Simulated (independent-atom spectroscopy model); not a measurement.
## X-ray fluorescence of Ce₂NCl₃

Material: Ce₂NCl₃, density 4.625 g/cm³ (from a cell in the Crystallography Open Database). Simulated primary fluorescence of a thick homogeneous sample (Sherman equation, xraylib cascade cross sections); no secondary enhancement or detector response. Only a fixed set of main lines is modelled (Kα, Kβ; from Sc Lℓ, Lη, Lα, Lβ1-4,6,15, Lγ1-3; from Gd Mα and Mβ, which are rough), and Siegbahn partners within 80 eV are merged at their weighted mean. Lines under 1 keV or 0.3 % are left out.

Conditions: 30 keV photons, incidence 30°, take-off 60° from the surface.

```
energy (keV)  assignment  relative intensity  depth (μm)
       2.622    Cl Kα1,2                 6.0         1.8
       2.816    Cl Kβ1,3                0.57         2.2
       4.289       Ce Lℓ                 2.9         4.1
       4.730       Ce Lη                 1.6         5.3
       4.838    Ce Lα1,2               100.0         5.6
       5.263      Ce Lβ1                75.4         6.8
       5.276      Ce Lβ4                22.4         6.9
       5.363      Ce Lβ3                35.5         7.2
       5.434      Ce Lβ6                 1.2         7.4
       5.613   Ce Lβ2,15                23.3         8.0
       6.054      Ce Lγ1                 8.3         4.5
       6.335    Ce Lγ2,3                 7.6         3.9
```

The depth is the 1/e sampling depth of each line in this geometry.

Q: How do the shares of the listed intensity compare with the atomic fractions?

A: Ce: 97.7 % of the intensity, 33.3 % of the atoms; Cl: 2.3 % of the intensity, 50.0 % of the atoms. Excitation, fluorescence yield and absorption in the matrix differ from line to line. No peak is listed for N (not excited, outside the range or under the cut).
